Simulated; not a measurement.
Ga2O3 in space group C2/m (No. 12; Pearson symbol mS20), plane-wave PAW PBEsol, all energies at zero smearing, with the estimated change up to a 700 eV cutoff added, with one set of potentials and settings (totals compare only within such a set). Cell of 10 atoms (4 Ga, 6 O): -18341.899 eV.

| element | reference phase | E (eV/atom) |
|---|---|---|
| Ga | Cmce, 4 atoms in the cell | -3743.2073 |
| O | C2/m, 4 atoms in the cell, spin-polarised | -558.3609 |

Formation energy per atom, worked out: (-18341.899 − 4×(-3743.2073) − 6×(-558.3609))/10 = -1.890 eV/atom (-182 kJ per mol of atoms), at 0 K, without zero-point energy or fitted corrections.

Symmetry was held in the PBEsol relaxation. The references are the lowest solids computed at this level, not always the standard phases (solids in place of the gases).

Potentials: the earlier of the program's two PAW sets. The files were generated under PBE; for other functionals the program regenerates the frozen cores, and for LDA and PBEsol the local potential too.
